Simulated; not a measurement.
A slice through hypothetical CrCuO$_{2}$ (chalcopyrite). The slice is one period of a (001) plane (indices of the conventional cell) through atoms, with edges u (4.39 Å) and v (4.39 Å, at 90° to u); positions are given as fractions (u, v).

Level of theory: PBEsol (plane waves to 420 eV, PAW, scalar-relativistic). k mesh 14×14×14. Inside the PAW spheres the values are not all-electron values, and peaks at nuclei hang on which shells count as valence. CrCuO2 is run spin-polarised and with no Hubbard U. CrCuO2 was placed on the chalcopyrite prototype; in this space group it isn't among the measured cells at hand, so it is a hypothetical phase, unless it forms under other conditions. CrCuO2 was relaxed with its symmetry unable to fall. Relaxed CrCuO2 ends ferromagnetic. Other magnetic orders were not checked, so this need not be the ground state.

```
|9988775533221100000000000011112233557788|
|7777664433221111000000000011112233446677|
|5555443322221111111111111111112222334455|
|3333332222222211111111111122222222223333|
|2222222222222222222222222222222222222222|
|1111111122222222333333333322222222111111|
|0011111122222233445555554433222211111100|
|0000001111223344556677665544332211110000|
|0000001111223355667788776655332211110000|
|0000001111223355778888887755332211110000|
|0000001111223355667788776655332211110000|
|0000001111223344556677665544332211110000|
|0000111111222233445555554433222222111111|
|1111111122222222333333333322222222111111|
|2222222222222222222222222222222222222222|
|3333332222222222111111111111222222223333|
|5555443322221111111111111111112222334455|
|7777664433221111000000000011112233446677|
|9988775533221111000000000000112233557788|
|9999775533221100000000000000112233557799|
```
Scale: ten equal steps from -1.46 (start of '0') to 1.85 (end of '9'), in the order '0123456789'. Values: log₁₀ of the valence density in e/Å³. The map has 20 points along u (two characters each, u = 0 at the left) and 20 along v (v = 0 in the bottom row). The scale is logarithmic, as a density can span decades between atoms and voids.

Problem. Locate and name the atoms in the plane.

Solution. Cu at (0.00, 0.00); Cr at (0.50, 0.50).
